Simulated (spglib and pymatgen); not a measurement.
Space group P-3m1 (No. 164); a = 4.2631 Å, b = 4.2631 Å, c = 21.8016 Å, α = 90.00°, β = 90.00°, γ = 120.00°

| atom | site | symmetry | x | y | z |
|---|---|---|---|---|---|
| Ge | 1a | -3m. | 0.0000 | 0.0000 | 0.0000 |
| Ge | 2d | 3m. | 0.3333 | 0.6667 | 0.3316 |
| I | 2c | 3m. | 0.0000 | 0.0000 | 0.2516 |
| I | 2d | 3m. | 0.3333 | 0.6667 | 0.0798 |
| I | 2d | 3m. | 0.6667 | 0.3333 | 0.4115 |

Question: What layers does a cut along (100) meet, and what is the surface unit cell?

Answer: Surface mesh 4.263 Å × 21.802 Å, angle 90.0°, area 92.94 Å². The stacking repeats (up to a lateral shift) every 3.692 Å. Layers (atoms within 0.1 Å grouped), per mesh:

```json
[
 {"layer": "1", "height (Å)": "0.00", "atoms": "Ge I2", "gap to next (Å)": "1.23"},
 {"layer": "2", "height (Å)": "1.23", "atoms": "Ge I2", "gap to next (Å)": "1.23"},
 {"layer": "3", "height (Å)": "2.46", "atoms": "Ge I2", "gap to next (Å)": "1.23"}
]
```

The structure is the DFT-relaxed one (GGA, GGA+U or r2SCAN) of Materials Project entry mp-27922. Analysis: spglib and pymatgen, 0.01 Å.
